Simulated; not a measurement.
# Data sheet: NiPt₃ (DFT)

NiPt3:
```
NiPt3
1.0
    3.87721     0.00000     0.00000
    0.00000     3.87721     0.00000
    0.00000     0.00000     3.87721
Ni Pt
1 3
Direct
  0.00000   0.00000   0.00000
  0.00000   0.50000   0.50000
  0.50000   0.00000   0.50000
  0.50000   0.50000   0.00000
```
The run is spin-polarised; directions of the spins, atom by atom: ↑ 0 0 0.

Space group Pm-3m (No. 221), Cu3Au type; conventional cell a = b = c = 3.877 Å, α = β = γ = 90.00°.

Method: plane-wave PAW PBE. The cell and atoms are relaxed at this level. Other levels are named where they apply.

Cell and energy:

```json
{
 "volume_per_atom": "14.57 Å³",
 "density": "18.35 g/cm³",
 "Formation energy from the elements (no fitted shifts)": "-0.067 eV/atom"
}
```

Electronic structure:

```json
{
  "electronic_character": "metallic (no gap)",
  "Density of states at the Fermi level": "1.9 states/eV per atom (mean over ±0.08 eV)"
}
```

Magnetism:

```json
{
  "magnetic_order": "ferromagnetic",
  "net_moment": "0.26 μB per atom"
}
```

Mechanics:

```json
{
  "Bulk modulus (Birch–Murnaghan fit)": "232 GPa",
  "Pressure derivative B′": "5.4",
  "Elastic constants (relaxed ions, GPa)": "C11 = 315, C12 = 192, C44 = 104",
  "mechanical_stability": "stable (all eigenvalues of C positive)",
  "hill_bulk_and_shear_moduli": "233 and 84.0 GPa",
  "Young's modulus": "225 GPa",
  "Poisson's ratio": "0.34",
  "debye_temperature_from_the_elastic_constants": "293 K"
}
```

Charges:

```json
{
  "bader_charges": "Ni +0.46, Pt -0.15 e"
}
```

The workflow started from a Materials Project entry (that database holds measured and hypothetical structures alike); the Crystallography Open Database copy checked does not list it. Whether it is the stable phase at ambient conditions was not checked. The PBE relaxation kept the symmetry of its start; whether a distortion lowers the energy is not shown. The final state is ferromagnetic, chosen from 4 collinear starts compared on coarse meshes (ties went to the first, and starts can fall back to one state), not a proven ground state. As this level gives no gap, shear constants depend on the k-mesh and smearing (Fermi–Dirac, 0.1 eV here). On the denser mesh and wider smearing of the elastic run this cell carries a stress of 0.4 GPa. The references are the lowest solids computed at this level, not always the standard phases. Scalar-relativistic: spin–orbit coupling is off unless named, which matters more the heavier the elements.

Potentials: the later of the program's two PAW sets.
